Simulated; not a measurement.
Ge$_{3}$N$_{4}$ in space group P6_3/m (No. 176; Ge on 6h, N on 2c, N on 6h) at seven volumes, the unnamed program at the LDA level (PAW), shape and atoms relaxed at each. One row is withheld.

| V (Å³/atom) | P (GPa) | gap on the k-mesh (eV) |
|---|---|---|
| 10.998 | 22.40 | 3.30 |
| 11.361 | 13.84 | 3.00 |
| 11.723 | ? | ? |
| 12.086 | 0.00 | 2.37 |
| 12.448 | -5.53 | 2.05 |
| 12.811 | -10.27 | 1.73 |
| 13.174 | -14.32 | 1.42 |

### Question
Fit the shown pressures and predict the withheld one.

### Answer
P = (3/2)B₀(x^(7/2) − x^(5/2))[1 + (3/4)(B′ − 4)(x − 1)] with x = (V₀/V)^(2/3). Least squares on the six rows gives V₀ = 12.086 Å³/atom, B₀ = 197 GPa, B′ = 3.95. At V = 11.723, x = 1.0205 and P = 6.38 GPa. The run itself gave 6.42 GPa.

### Question
Do the same for the gap.

### Answer
A parabola in y = ln(V/V₀) gives E_g = 2.37 + (-10.5)y + (-6)y² eV; at y = -0.0305 that is 2.68 eV. The run gave 2.70 eV.

The cell was relaxed with LDA under the symmetry of its start; of distortions, only those at the zone centre were tested. Scalar-relativistic: spin–orbit coupling is off unless named, which matters more the heavier the elements.

Potentials: the later of the program's two PAW sets.
